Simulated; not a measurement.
A starting guess for GaGeO3:

```
CELL_PARAMETERS angstrom
      3.73410     0.00000     0.00000
      0.00000     3.73410     0.00000
      0.00000     0.00000     4.12520
ATOMIC_POSITIONS crystal
  Ga 0.50000 0.50000 0.58251
  Ge 0.00000 0.00000 0.12359
  O  0.00000 0.50000 0.49416
  O  0.50000 0.00000 0.49416
  O  0.50000 0.50000 0.99578
```

Task: What pressure and largest force component does DFT-r²SCAN+D4 with PAW potentials find here?

Result: -1.2 GPa and 4.12 eV/Å.

Task: Cell and atoms are relaxed under the start's symmetry. What changes?

Result: The volume shrinks by 0.5 % and the energy changes by -400 meV/atom; space group P4mm. Structure at the end of this first relaxation, on a coarse k-mesh:
```
CELL_PARAMETERS angstrom
      3.48183     0.00000     0.00000
      0.00000     3.48183     0.00000
      0.00000     0.00000     4.72043
ATOMIC_POSITIONS crystal
  Ga 0.50000 0.50000 0.61310
  Ge 0.00000 0.00000 0.21269
  O  0.00000 0.50000 0.43628
  O  0.50000 0.00000 0.43628
  O  0.50000 0.50000 0.99186
```

The start of the workflow was typed in or built on a structure type; neither database checked (COD, Materials Project) lists it. Its standing as an ambient phase is unchecked. The r²SCAN+D4 relaxation kept the symmetry of its start; whether a distortion lowers the energy is not shown.

Potentials: the later of the program's two PAW sets.
